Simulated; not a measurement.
LaBiS2O:
```
CELL_PARAMETERS angstrom
      3.97386     0.00000     0.00000
      0.00000     3.97386     0.00000
      0.00000     0.00000    13.75891
ATOMIC_POSITIONS crystal
  La 0.50000 0.00000 0.59009
  La 0.00000 0.50000 0.40991
  Bi 0.00000 0.50000 0.87054
  Bi 0.50000 0.00000 0.12946
  S  0.50000 0.00000 0.89309
  S  0.00000 0.50000 0.10691
  S  0.00000 0.50000 0.68985
  S  0.50000 0.00000 0.31015
  O  0.00000 0.00000 0.50000
  O  0.50000 0.50000 0.50000
```

Relaxed with LDA. Special points in fractions of this cell's reciprocal vectors: Γ (0.000, 0.000, 0.000); X (0.000, 0.500, 0.000); M (0.500, 0.500, 0.000); Z (0.000, 0.000, 0.500); R (0.000, 0.500, 0.500); A (0.500, 0.500, 0.500).

### Question
List the band energies nearest the valence-band maximum at these points for LDA (plane waves, PAW).

### Answer
In eV from the valence-band maximum; about four levels below and three above (degenerate sets whole), none deeper than 8.9 eV; points with the same levels are listed once.

```
k                          below                above
-  -----------------------------  -------------------
Γ        -0.51 -0.51 -0.06 -0.06       3.24 3.65 3.75
X        -0.84 -0.84 -0.06 -0.06  0.73 0.73 1.31 1.31
M        -1.17 -1.17 -0.91 -0.91  3.74 3.74 4.20 4.20
Z  -0.49 -0.49 -0.37 -0.07 -0.07       3.26 3.51 3.55
R        -0.85 -0.85 -0.07 -0.07  0.74 0.74 1.31 1.31
A        -1.17 -1.17 -1.05 -1.05  3.70 3.70 4.25 4.25
```

Space group P4/nmm. The workflow started from a Materials Project entry (that database holds measured and hypothetical structures alike); the Crystallography Open Database copy checked does not list it. Whether it is the stable phase at ambient conditions was not checked. Symmetry was held in the LDA relaxation; phonons show weakly imaginary modes. A crystal of weakly bound layers computed without a dispersion correction: the cell and the soft elastic constants depend strongly on that. Spin–orbit coupling is left out wherever it is not named.

Potentials: the earlier of the program's two PAW sets. The files were generated under PBE; for other functionals the program regenerates the frozen cores, and for LDA and PBEsol the local potential too.
